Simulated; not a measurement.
All values below come from PBE (plane waves to 420 eV, PAW, scalar-relativistic). Harmonic phonons (DFPT) of each relaxed crystal were computed at Γ and up to three half-step zone-boundary points.

Task: Exactly one of them has an imaginary mode there. Which?
A) MgSe (rock salt), a = b = c = 5.508 Å, α = β = γ = 90.00°
B) LaAlO$_{3}$ (cubic perovskite), a = b = c = 3.812 Å, α = β = γ = 90.00°
C) ZnS (zinc blende), a = b = c = 5.443 Å, α = β = γ = 90.00°

Result: B, LaAlO$_{3}$ (cubic perovskite), a = b = c = 3.812 Å, α = β = γ = 90.00°. Lowest modes: MgSe 78 cm⁻¹ at X = (0.5, 0.5, 0.0); ZnS 71 cm⁻¹ at L = (0.5, 0.0, 0.0); LaAlO3 133i cm⁻¹ at R = (0.5, 0.5, 0.5)

All were relaxed with their symmetry unable to fall. LaAlO3 is run without spin polarisation. This is a high-temperature form of LaAlO3.
